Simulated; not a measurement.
**Computed energy against volume: MoSe2 (2H-MoS2 type, space group P6_3/mmc)**

MoSe$_{2}$ (2H-MoS2 type, space group P6_3/mmc)

```
MoSe2
1.0
    3.30541     0.00000     0.00000
   -1.65270     2.86257     0.00000
    0.00000     0.00000    13.09573
Mo Se
2 4
Cartesian
  0.00000   1.90838   3.27393
  1.65270   0.95419   9.82180
  0.00000   1.90838   8.16445
  1.65270   0.95419   1.61658
  1.65270   0.95419   4.93129
  0.00000   1.90838  11.47916
```

The volume is varied about the relaxed value V₀ at fixed cell shape. The atoms relax within the cell's symmetry.

Level of theory: r2SCAN+rVV10 (plane waves to 500 eV, PAW, scalar-relativistic). k mesh 11×11×3 (Γ-centred), Fermi-Dirac smearing 0.05 eV. Energies are smeared free energies. Compression counts positive. With the shape held, the modulus is that of even scaling; a crystal free to change shape is softer. MoSe2 is run without spin polarisation. MoSe2 was relaxed with its symmetry unable to fall. ΔE is measured from the relaxed starting cell.

```
V (Å³/atom)  ΔE (eV/atom)  P (GPa)
-----------  ------------  -------
19.413             0.0159     4.35
19.619             0.0108     3.54
19.826             0.0068     2.74
20.032             0.0037     2.00
20.239             0.0016     1.32
20.445             0.0004     0.63
20.652             0.0000     0.00
20.858             0.0004    -0.60
21.065             0.0015    -1.14
21.271             0.0034    -1.71
21.478             0.0059    -2.22
21.684             0.0091    -2.71
21.891             0.0129    -3.17
```

What the scan shows:

```
Quantity                                                                       Value
---------------------------------------------------------------------  -------------
Pressure at the smallest volume                                             4.35 GPa
Energy cost of the largest compression                                 15.9 meV/atom
Energy cost of the largest expansion                                   12.9 meV/atom
Bulk modulus at fixed cell shape B₀ (third-order Birch-Murnaghan fit)       61.6 GPa
Pressure derivative B₀′ (fit)                                                    4.4
Equilibrium volume of the fit                                          20.65 Å³/atom
Pressure for 5 % compression (fit)                                           3.5 GPa
```

The 13 points together took very roughly 25 core-minutes.

(A scan under strain: stresses follow from slopes of the energy per volume, elastic moduli from its curvatures.)
